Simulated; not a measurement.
ZrO₂:
```cif
data_O8Zr4
_chemical_formula_sum 'Zr4 O8'
_space_group_name_H-M_alt 'P21/c'
_space_group_IT_number 14
_space_group_name_Hall '-P 2ybc'
_cell_length_a 5.15335
_cell_length_b 5.22526
_cell_length_c 5.33143
_cell_angle_alpha 90.000
_cell_angle_beta 99.402
_cell_angle_gamma 90.000
loop_
_atom_site_label
_atom_site_type_symbol
_atom_site_symmetry_multiplicity
_atom_site_Wyckoff_symbol
_atom_site_fract_x
_atom_site_fract_y
_atom_site_fract_z
_atom_site_occupancy
Zr1 Zr 4 e 0.27610 0.04217 0.20984 1
O1 O 4 e 0.06877 0.33273 0.34480 1
O2 O 4 e 0.55028 0.25726 0.02234 1
```

Relaxed at zero pressure with r²SCAN (plane waves, PAW).

Question: The volume is raised by 6 % and shape and atoms relax at that volume. What pressure results, and how do the axes share the change?

Answer: -10.1 GPa; a 2.2 %, b 1.2 %, c 2.7 %; the energy rises by 24 meV/atom.

Question: The gap sampled on the k-mesh is 4.16 eV before. And after?

Answer: 4.23 eV.

Question: Give the new structure.

Answer: 
Space group P2₁/c (No. 14); a = 5.265 Å, b = 5.288 Å, c = 5.474 Å, α = γ = 90.00°, β = 99.91°

```
atom  site  symmetry       x       y       z
----  ----  --------  ------  ------  ------
Zr      4e         1  0.2732  0.0465  0.2120
O       4e         1  0.0612  0.3190  0.3589
O       4e         1  0.5425  0.2568  0.0342
```

The phase is kept; no other phase was compared at this pressure.

Space group P2_1/c. The r²SCAN relaxation kept the symmetry of its start. No spin polarisation was allowed. Spin–orbit coupling is left out wherever it is not named.

Potentials: the earlier of the program's two PAW sets. The files were generated under PBE; for other functionals the program regenerates the frozen cores, and for LDA and PBEsol the local potential too.
